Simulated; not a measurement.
Space group P4₂/mnm (No. 136); a = b = 8.843 Å, c = 4.684 Å, α = β = γ = 90.00°

```
atom  site  symmetry       x       y       z
----  ----  --------  ------  ------  ------
Cu      8i       m..  0.1333  0.5380  0.0000
Cu      8i       m..  0.0667  0.2646  0.0000
Cu      8j       ..m  0.3183  0.3183  0.2494
Cu      4g      m.2m  0.0986  0.0986  0.5000
Cu      2a      m.mm  0.0000  0.0000  0.0000
```

### Question
Do the factor-group analysis of the Γ-point phonons.

### Answer
Point group 4/mmm, 30 atoms in the primitive cell, 90 modes. Γ = 7A1g + 6A2g + 6B1g + 7B2g + 8Eg + 3A1u + 6A2u + 6B1u + 3B2u + 15Eu. Acoustic: A2u + Eu. IR active: 5A2u + 14Eu. Raman active: 7A1g + 6B1g + 7B2g + 8Eg. Silent: 6A2g + 3A1u + 6B1u + 3B2u. (Labels as in phonopy's character tables, standard setting.)

Relaxed structure: PBE, not spin-polarised, no dispersion term. This is a model phase: the elements were set into a structure type, and it need not exist. (spglib and pymatgen; tolerance 0.01 Å.)
